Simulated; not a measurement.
Au2Rh, P6/mmm layer, relaxed and computed with two functionals (plane waves, PAW).

```json
[
 {"functional": "PBE", "a (Å)": "4.676"},
 {"functional": "r²SCAN+D4", "a (Å)": "___"}
]
```

Problem. What belongs in the gaps?

Solution. 
- r²SCAN+D4, a (Å): 4.642

Spin orders computed, not proven ground states: Au2Rh, P6/mmm layer with PBE ferromagnetic; Au2Rh, P6/mmm layer with r²SCAN+D4 ferromagnetic. All cells were relaxed under the symmetry of their starts (and spin orders); stability against distortions was not tested throughout. Spin–orbit coupling is left out wherever it is not named. Constructed layers (a layer type filled with these elements): Au2Rh, P6/mmm layer; Au2Rh, P6/mmm layer.

Potentials: the later of the program's two PAW sets.

The program is a plane-wave DFT code.
